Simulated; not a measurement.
LaN (rock salt)

```
CELL_PARAMETERS angstrom
      0.00000     2.62571     2.62571
      2.62571     0.00000     2.62571
      2.62571     2.62571     0.00000
ATOMIC_POSITIONS crystal
  La 0.50000 0.50000 0.50000
  N  0.00000 0.00000 0.00000
```

The slice is a {110} plane (indices of the conventional cell) through the point (0.500, 0.500, 0.500) (fractional), spanned by u = [100] and v = [1 -1 -1] in vectors of this cell: u (3.71 Å) and v (5.25 Å, at 90° to u). It covers one period; positions are fractions (u, v).

Computed with PBEsol (plane waves to 420 eV, PAW, scalar-relativistic). k mesh 15×15×15. Near the nuclei the fields are pseudised (PAW); where an atom keeps semicore shells as valence, they peak there. At this level the bands of LaN touch or barely overlap. LaN is run without spin polarisation. LaN was relaxed with its symmetry unable to fall. The relaxation of LaN began in P3_121 and ended in this group.

What is the valence density on the shortest La–N line in this plane (2.63 Å), at its minimum between the atoms?

0.31 e/Å³.

What is the ELF at the density minimum of the shortest La–N line in this plane (2.63 Å)?

0.2.

Predict the map of the electron localisation function (ELF) on the slice.


```
|xxx#@@@*:      :*@@@#xx|
|xxx%@@%+:      :+%@@%xx|
|x#%@@@%=.      .=%@@@%#|
|@@@@@%*:        :*%@@@@|
|@@@@%*-.        .-*%@@@|
|%%#*+-.          .-+*#%|
|==-:..            ..:-=|
|....                ...|
|::::....        ....:::|
|++++==-:.      .:-==+++|
|%%%%#*+=:.    .:=+*#%%%|
|@@@@%%*+:.    .:+*%%@@@|
|x%@@@%#+-.    .-+#%@@@@|
|xxx@@@%*-.    .-*%@@@xx|
|xxx%@@%*-.    .-*%@@%xx|
|xxxx@@%*-.    .-*%@@xxx|
|xxx%@@%*-.    .-*%@@%xx|
|xxx@@@%*-.    .-*%@@@xx|
|x@@@@%#+-.    .-+#%@@@%|
|@@@@%%*+:.    .:+*%%@@@|
|%%%%#*+=:.    .:=+*#%%%|
|++++==-:.      .:-==+++|
|::::....        ....:::|
|....                ...|
|==-:..            ..:-=|
|%%#*+-.          .-+*#%|
|@@@@%*-.        .-*%@@@|
|@@@@@%*:        :*%@@@@|
|x#%@@@%=.      .=%@@@%#|
|xxx%@@%+:      :+%@@%xx|
|xxx#@@@*:      :*@@@#xx|
|xxxx@@@*:      :*@@@xxx|
```
Scale: ten equal steps from 0.05 (start of ' ') to 0.86 (end of '@'), in the order ' .:-=+*#%@'. Values: electron localisation function (ELF). The map has 23 points along u (one character each, u = 0 at the left) and 32 along v (v = 0 in the bottom row). Points within 0.5 Å of a nucleus are blanked (x), as the pseudised field means little there.
